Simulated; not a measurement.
**Data sheet: BeS (DFT)**

BeS:
```yaml
crystal:
  lattice:
    - [0.00000, 2.29478, 2.29478]
    - [2.29478, 0.00000, 2.29478]
    - [2.29478, 2.29478, 0.00000]
  atoms:
    - { symbol: S, position: [0.00000, 0.00000, 0.00000] }
    - { symbol: Be, position: [0.50000, 0.50000, 0.50000] }
```

Space group Fm-3m (No. 225), rock salt; conventional cell a = b = c = 4.5896 Å, α = β = γ = 90.00°.

Method: DFT-PBEsol with PAW potentials. Geometry: relaxed at this level of theory. Other levels are named where they apply.

**Cell and energy**

```json
{
  "volume_per_atom": "12.08 Å³",
  "density": "2.82 g/cm³",
  "Formation energy from the elements (no fitted shifts)": "-0.61 eV/atom"
}
```

**Electronic structure**

```json
{
  "band_gap": "0.94 eV (indirect)",
  "valence_band_maximum": "on the K–Γ line, 60 % of the way from K",
  "conduction_band_minimum": "at X (3 equivalent valleys)",
  "smallest_direct_gap_on_the_standard_path": "4.28 eV",
  "electron_effective_mass": "0.29, 0.29, 1.0 mₑ (principal values)",
  "hole_effective_mass": "0.19, 0.90, 1.1 mₑ (principal values)",
  "HSE06 gap on the PBEsol cell": "1.75 eV"
}
```

**Mechanics**

```json
{
 "Bulk modulus (Birch–Murnaghan fit)": "114 GPa",
 "Pressure derivative B′": "3.8",
 "Elastic constants (relaxed ions, GPa)": "C11 = 197, C12 = 72.3, C44 = 119",
 "mechanical_stability": "stable (all eigenvalues of C positive)",
 "hill_bulk_and_shear_moduli": "114 and 91.9 GPa",
 "Young's modulus": "217 GPa",
 "Poisson's ratio": "0.18",
 "debye_temperature_from_the_elastic_constants": "816 K"
}
```

**Dielectric response**

```json
{
  "Electronic dielectric constant ε∞ (DFPT)": "9.20",
  "Born charges (a third of the trace)": "S -2.84, Be +2.84 e"
}
```

**Phonons**

```json
{
 "zone_centre_stability": "unstable, softest mode 185i cm⁻¹",
 "dynamical_stability_on_the_path": "unstable, down to 185i cm⁻¹"
}
```

The start of the workflow was typed in or built on a structure type; neither database checked (COD, Materials Project) lists it. COD files the formula under space group No. 216. Its standing as an ambient phase is unchecked. Symmetry was held in the PBEsol relaxation. The references are the lowest solids computed at this level, not always the standard phases.

Potentials: the earlier of the program's two PAW sets. The files were generated under PBE; for other functionals the program regenerates the frozen cores, and for LDA and PBEsol the local potential too.
